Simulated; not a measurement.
Q: NbP in space group I4_1md (No. 109; Nb on 4a, P on 4a) is relaxed with the unnamed program at the PBE level (PAW). What lattice parameters of the conventional cell result?

A: a = 3.347 Å, c = 11.428 Å.

Q: Give the free coordinates with the occupied sites.

A: In one choice of origin and axes:

| atom | site | symmetry | x | y | z |
|---|---|---|---|---|---|
| Nb | 4a | 2mm. | 0.0000 | 0.5000 | 0.0000 |
| P | 4a | 2mm. | 0.0000 | 0.0000 | 0.3326 |

Q: Is it a metal or does it have a gap at this level?

A: No gap at this level.

Symmetry was held in the PBE relaxation. No spin polarisation was allowed. A small band overlap can be real or an error of a semilocal functional. Spin–orbit coupling is left out wherever it is not named.

Potentials: the later of the program's two PAW sets.
